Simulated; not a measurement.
input.yaml

```yaml
crystal:
  lattice:
    - [2.7734346065, 0.0, 0.0]
    - [-1.3867173032, 2.4018648249, 0.0]
    - [0.0, 0.0, 8.89466]
  atoms:
    - { symbol: Mo, position: [0.0, 0.0, 0.0] }
    - { symbol: Ru, position: [0.7477935119, 0.3333333333, 0.242151] }
    - { symbol: Ru, position: [0.6666666667, 0.3333333333, 0.757849] }
    - { symbol: Pd, position: [0.0, 0.0, 0.5] }
basis:
  ecutwfc: 420
kpoints:
  mp_grid: { grid: [15, 15, 4] }
hamiltonian:
  xc: pbe
scf:
  occupations: { method: gaussian, width: 0.1 }
output:
  forces: true
  stress: true
  eigenvalues: true
```

It can be run as
```bash
dft run input.yaml --threads 1 --pin off --backend cpu --events-out ev --progress --plain --runs-dir out  # memory cap (--max-ram) not shown
```

Level of theory: DFT PBE, scalar-relativistic, plane waves, PAW.

Part of what the program printed, abridged (iterations and final results):

```
SCF iter   1: F=—  HF=-23685.850927 eV  |F-HF|=—  |Δ(HF+E_count)|=         —  Δρ=8.90e-3  dr2=3.44e-2  ethr=1.77e-3  ⟨swp⟩=5.5  Hψ=58536  notcnv=0
SCF iter   2: F=—  HF=-23685.850839 eV  |F-HF|=—  |Δ(HF+E_count)|=   8.76e-5  Δρ=4.72e-3  dr2=1.09e-2  ethr=5.37e-5  ⟨swp⟩=2.0  Hψ=26650  notcnv=0
SCF iter   3: F=—  HF=-23685.850308 eV  |F-HF|=—  |Δ(HF+E_count)|=   5.31e-4  Δρ=6.38e-4  dr2=1.90e-4  ethr=1.70e-5  ⟨swp⟩=2.5  Hψ=27878  notcnv=0
SCF iter   4: F=—  HF=-23685.850297 eV  |F-HF|=—  |Δ(HF+E_count)|=   1.17e-5  Δρ=1.26e-4  dr2=1.12e-5  ethr=2.97e-7  ⟨swp⟩=1.7  Hψ=22792  notcnv=0
SCF iter   5: F=—  HF=-23685.850298 eV  |F-HF|=—  |Δ(HF+E_count)|=   1.10e-6  Δρ=3.61e-5  dr2=9.14e-7  ethr=1.74e-8  ⟨swp⟩=2.0  Hψ=23247  notcnv=0
SCF iter   6: F=—  HF=-23685.850298 eV  |F-HF|=—  |Δ(HF+E_count)|=   2.48e-8  Δρ=1.13e-5  dr2=1.27e-7  ethr=1.56e-10  ⟨swp⟩=6.9  Hψ=73795  notcnv=0
SCF iter   7: F=-23685.850298 eV  HF=-23685.850298 eV  |F-HF|=3.75e-9  |Δ(HF+E_count)|=   2.59e-9  Δρ=2.77e-6  dr2=5.60e-9  ethr=1.56e-10  ⟨swp⟩=3.4  Hψ=48812  notcnv=0
SCF 1 converged in 7 iterations: F = -23685.850298 eV  dr2 = 5.60e-9
SCF converged after 7 iterations
Free energy (F): -23685.850298 eV
Harris-Foulkes:  -23685.850298 eV  (|F-HF|=3.75e-9)
Internal energy: -23685.822860 eV  (E = F + TS)
E sigma→0 (E₀):  -23685.836579 eV
Entropy (-TS):   -0.027438 eV (-6.859 meV/atom)
Fermi energy:    20.972891 eV
--- Per-component energies (eV) ---
  E_band       = -343.284316
  E_kinetic    = 1982.785514
  E_local      = -5322.298081  (includes V_loc(G=0)·N_el)
  E_nonlocal   = 1046.926886
  E_hartree    = 1892.510486
  E_xc         = -732.731731
  E_vxc        = -918.349709  (∫ρ·V_xc dr)
  E_paw        = -13873.292397  (= ΣΔE_a)
  E_vpaw       = -917.370156  (= ΣTr[D̂ρ^β])
  E_aug_tail   = -0.000074  (compensation charges beyond the density's cutoff)
  E_ewald      = -8679.723463
  E_smearing   = -0.027438  (= −TS)
--- Forces (eV/Å), atoms counted from 1 ---
  atom   1  Mo     0.27535349     0.03428254    -0.16459850
  atom   2  Ru    -0.64464831     0.00745076    -0.04119352
  atom   3  Ru     0.11602532    -0.02813556     0.09078010
  atom   4  Pd     0.25326759    -0.01359782     0.11497726
--- Stress (GPa, compression-positive) ---
       -1.403798      -1.348557      -1.353554
       -1.348557      -0.939932       0.003619
       -1.353554       0.003619      -2.163521
  P = ⅓ Tr σ = -1.5024 GPa (-15.024 kbar)
--- Band table (eV; the first three rows and the last of 451) ---
  k-point 0: bands = ["-63.4757", "-51.5523", "-51.5277", "-39.7789", "-29.2876", "-29.0127", "-28.9848", "-21.5414", "-21.4950", "-21.2442", "-21.2348", "-21.2257", "-21.2132", "-13.8880", "-13.2022", "-13.1939", "13.7387", "15.4813", "15.5493", "15.7356", "17.9277", "18.0706", "18.0972", "18.6544", "18.6960", "18.8048", "19.1386", "19.1692", "19.4066", "19.6846", "19.7329", "19.9361", "20.1581", "21.0784", "21.1598", "21.9379", "22.1170", "22.4293", "23.7786"]
  k-point 1: bands = ["-63.4757", "-51.5523", "-51.5277", "-39.7789", "-29.2876", "-29.0127", "-28.9848", "-21.5433", "-21.4931", "-21.2442", "-21.2348", "-21.2256", "-21.2132", "-13.8880", "-13.2022", "-13.1939", "13.8964", "14.9820", "15.6392", "15.8407", "17.9144", "18.0708", "18.1056", "18.7000", "18.7272", "19.0272", "19.0917", "19.1526", "19.5584", "19.7398", "19.8834", "19.9349", "20.1597", "20.9273", "21.1459", "21.8867", "22.0209", "22.1113", "23.7872"]
  k-point 2: bands = ["-63.4757", "-51.5523", "-51.5277", "-39.7789", "-29.2876", "-29.0127", "-28.9848", "-21.5451", "-21.4913", "-21.2442", "-21.2348", "-21.2257", "-21.2132", "-13.8880", "-13.2022", "-13.1939", "14.2890", "14.4072", "15.6918", "15.8373", "17.9217", "18.0688", "18.1089", "18.7056", "18.7522", "18.9789", "19.0658", "19.3605", "19.6774", "19.8024", "19.9446", "20.1038", "20.6447", "20.7922", "20.8861", "21.1291", "22.0677", "22.1096", "23.7953"]
  k-point 450: bands = ["-63.4442", "-51.4768", "-51.4519", "-39.5953", "-29.2681", "-29.2419", "-29.0852", "-21.7898", "-21.7663", "-21.4551", "-21.4135", "-21.3878", "-21.3729", "-14.3202", "-13.7267", "-13.4939", "15.7215", "15.8471", "15.9621", "16.2205", "16.7972", "17.1436", "17.4393", "18.3165", "18.5780", "19.1971", "19.5475", "20.2199", "20.5425", "20.7143", "20.9922", "21.6464", "22.3802", "22.6284", "23.2731", "23.7220", "24.1850", "25.2689", "25.9513"]
```

The calculation finished and met its thresholds.

Spin polarisation was left out, and a magnetic state may lie lower.

Timing: the PBE single point behind this (4 atoms in its input) took 37 s of wall time on one thread (processor not recorded). The program was a development build.
